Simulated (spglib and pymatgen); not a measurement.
The cell below is in an arbitrary setting: basis, origin, orientation and order of atoms are not standard.

```
CELL_PARAMETERS angstrom
      3.80022     3.62078    -1.45408
      3.76495     2.22462    -5.02281
     -6.54534    -1.12140     0.50341
ATOMIC_POSITIONS crystal
  F  0.39745 0.35241 0.33533
  F  0.39745 0.85241 0.83533
  O  0.89745 0.85241 0.83533
  O  0.89745 0.35241 0.33533
  Y  0.18597 0.35241 0.83533
  Y  0.60893 0.85241 0.33533
```

### Question
Find the space group, the conventional cell and the occupied Wyckoff positions.

### Answer
Tetragonal, point group 4/mmm, Pearson symbol tP6; the primitive cell holds 6 atoms. Sites, in one of the equivalent choices of origin:

Space group P4/nmm, origin choice 1 (No. 129); a = b = 3.8323 Å, c = 5.4467 Å, α = β = γ = 90.00°

```json
[
 {"atom": "Y", "site": "2c", "symmetry": "4mm", "x": "0.0000", "y": "0.5000", "z": "0.2885"},
 {"atom": "O", "site": "2b", "symmetry": "-4m2", "x": "0.5000", "y": "0.5000", "z": "0.5000"},
 {"atom": "F", "site": "2a", "symmetry": "-4m2", "x": "0.0000", "y": "0.0000", "z": "0.0000"}
]
```

The structure is the DFT-relaxed one (GGA, GGA+U or r2SCAN) of Materials Project entry mp-10219. (spglib and pymatgen; tolerance 0.01 Å.)
